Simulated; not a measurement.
AlBPd$_{3}$:
Space group Pm-3m (No. 221); a = b = c = 4.123 Å, α = β = γ = 90.00°

```json
[
 {"atom": "Al", "site": "1a", "symmetry": "m-3m", "x": "0.0000", "y": "0.0000", "z": "0.0000"},
 {"atom": "Pd", "site": "3c", "symmetry": "4/mm.m", "x": "0.0000", "y": "0.5000", "z": "0.5000"},
 {"atom": "B", "site": "1b", "symmetry": "m-3m", "x": "0.5000", "y": "0.5000", "z": "0.5000"}
]
```

Relaxed with r²SCAN.

Tabulate the valence density and the electron localisation function along the shortest Pd–Pd contact (2.92 Å), r²SCAN in a plane-wave PAW code.



```
distance from Pd (Å)  density (e/Å³)   ELF
--------------------  --------------  ----
0.29                           13.34  0.25
0.44                            9.70  0.34
0.58                            5.93  0.43
0.73                            2.94  0.45
0.87                            1.27  0.38
1.02                            0.63  0.27
1.17                            0.39  0.20
1.31                            0.29  0.21
1.46                            0.27  0.22
1.60                            0.29  0.21
1.75                            0.39  0.20
1.89                            0.63  0.27
2.04                            1.27  0.38
2.19                            2.94  0.45
2.33                            5.93  0.43
2.48                            9.70  0.34
2.62                           13.34  0.25
```

The density is the valence pseudo-density with augmentation charge, so density and ELF within about 1 Å of a nucleus are not all-electron values.

The start of the workflow was typed in or built on a structure type; neither database checked (COD, Materials Project) lists it. Whether it is the stable phase at ambient conditions was not checked. The r²SCAN relaxation kept the symmetry of its start; whether a distortion lowers the energy is not shown. No spin polarisation was allowed.

Potentials: the earlier of the program's two PAW sets. The files were generated under PBE; for other functionals the program regenerates the frozen cores, and for LDA and PBEsol the local potential too.
